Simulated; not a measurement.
**Question.** Each is relaxed and computed with PBE (plane waves, PAW). Which is the only metal?
A. NbC2, MoSi2 or CaC2 type
B. SiCO4, I-4 (Si on 2a, C on 2c, O on 8g)
C. SnC, wurtzite
D. SiC, zinc blende

**Answer.** A, NbC2, MoSi2 or CaC2 type. NbC2: metal; SiC: gap 1.37 eV (indirect); SnC: gap 0.80 eV (direct); SiCO4: gap 6.89 eV (indirect). Typed or built starts, not in the databases checked: NbC2, MoSi2 or CaC2 type; SnC, wurtzite; SiCO4, I-4 (Si on 2a, C on 2c, O on 8g). All cells were relaxed under the symmetry of their starts (and spin orders); stability against distortions was not tested throughout. Rows with no word on spin ran without spin polarisation. Scalar-relativistic: spin–orbit coupling is off unless named, which matters more the heavier the elements.

Potentials: the earlier of the program's two PAW sets.
